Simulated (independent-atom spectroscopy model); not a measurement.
X-ray reflectivity of CuO / Al₂O₃

Simulated: specular X-ray reflectivity by Parratt recursion with Névot-Croce roughness and Henke factors; no beam divergence or background; θ is the grazing angle of incidence, not 2θ. Photon energy 8047.8 eV; layers from the top.

```
layer  density (g/cm³)  thickness (nm)  roughness of its top (nm)
  CuO              5.4            2.64                       0.41
Al₂O₃             3.95       substrate                       0.34
```

```
θ (°)  log₁₀ R
  0.1    -0.01
 0.15    -0.01
  0.2    -0.01
 0.25    -0.02
  0.3    -0.49
 0.35    -1.05
  0.4    -1.38
 0.45    -1.62
  0.5    -1.83
 0.55    -2.00
  0.6    -2.16
 0.65    -2.30
  0.7    -2.43
 0.75    -2.56
  0.8    -2.68
 0.85    -2.80
  0.9    -2.92
 0.95    -3.04
    1    -3.15
 1.05    -3.27
  1.1    -3.38
 1.15    -3.50
  1.2    -3.62
 1.25    -3.74
  1.3    -3.86
 1.35    -3.98
  1.4    -4.10
 1.45    -4.22
  1.5    -4.33
 1.55    -4.44
  1.6    -4.55
 1.65    -4.65
  1.7    -4.73
 1.75    -4.81
  1.8    -4.87
 1.85    -4.93
  1.9    -4.97
 1.95    -5.01
    2    -5.05
 2.05    -5.08
  2.1    -5.12
 2.15    -5.16
  2.2    -5.20
 2.25    -5.24
  2.3    -5.28
 2.35    -5.33
  2.4    -5.39
 2.45    -5.45
  2.5    -5.51
 2.55    -5.58
```

The reflectivity stays below one half from 0.3° on. Away from its ends the grid shows no minima deeper than 0.02 in log₁₀ R, and log₁₀ R is -5.6 at 2.55°.
